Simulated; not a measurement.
HgS:
Space group P3₂21 (No. 154); a = 4.201 Å, b = 4.201 Å, c = 9.574 Å, α = 90.00°, β = 90.00°, γ = 120.00°

```tsv
atom	site	symmetry	x	y	z
Hg	3a	.2.	0.2672	0.2672	0.0000
S	3b	.2.	0.5163	0.5163	0.5000
```

Relaxed at zero pressure with the unnamed program at the r²SCAN+D4 level (PAW).

Task: The volume is raised by 3 % and shape and atoms relax at that volume. What pressure results, and how do the axes share the change?

Result: -0.6 GPa; a 1.3 %, b 1.3 %, c 0.5 %; the energy rises by 1 meV/atom.

Task: The gap sampled on the k-mesh is 1.79 eV before. And after?

Result: 1.89 eV.

Task: Give the new structure.

Result: 
Space group P3₂21 (No. 154); a = 4.2537 Å, b = 4.2537 Å, c = 9.6172 Å, α = 90.00°, β = 90.00°, γ = 120.00°

```csv
atom,site,symmetry,x,y,z
Hg,3a,.2.,0.2574,0.2574,0.0000
S,3b,.2.,0.5254,0.5254,0.5000
```

The phase is kept; no other phase was compared at this pressure.

Space group P3_221. The cell was relaxed with r²SCAN+D4 under the symmetry of its start; of distortions, only those at the zone centre were tested. Spin–orbit coupling is left out wherever it is not named.

Potentials: the later of the program's two PAW sets.
